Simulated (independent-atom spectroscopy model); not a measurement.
**Li₂MnSiO₄: photoelectron survey**

Material: Li₂MnSiO₄, density 3.174 g/cm³ (from a cell in the Crystallography Open Database). Simulated survey. Each area is atoms × Dirac-Hartree-Slater cross section × dipole angular factor (unpolarised light) × TPP-2M mean free path, with flat transmission and tabulated elemental binding energies, so there are no chemical shifts. The TPP-2M gap parameter is set to 0, which shortens the paths if the solid is an insulator. At this photon energy non-dipole terms are ignored and TPP-2M is extrapolated. Listed are full shells bound by more than 14 eV, with kinetic energy above 150 eV and area above 1 % of the strongest (a doublet is listed only if both partners pass the cuts on binding and kinetic energy, and then whole if its stronger partner passes 1 %); Auger lines and the 2s levels of N, O and F are left out, and shallow levels are bands in real solids.

Conditions: photon energy 5414.7 eV, 60° between source and analyser.

```
binding energy (eV)  assignment  relative intensity
               47.2       Mn 3p                 7.0
               82.3       Mn 3s                 9.3
               99.2    Si 2p3/2                 1.3
               99.8    Si 2p1/2                0.65
              149.7       Si 2s                 8.4
              532.0        O 1s                57.0
              638.7    Mn 2p3/2                33.6
              649.9    Mn 2p1/2                17.8
              769.1       Mn 2s                58.5
             1839.0       Si 1s               100.0
```

No peak is listed for Li: its lines are not excited, lie outside the range or fall under the cut.
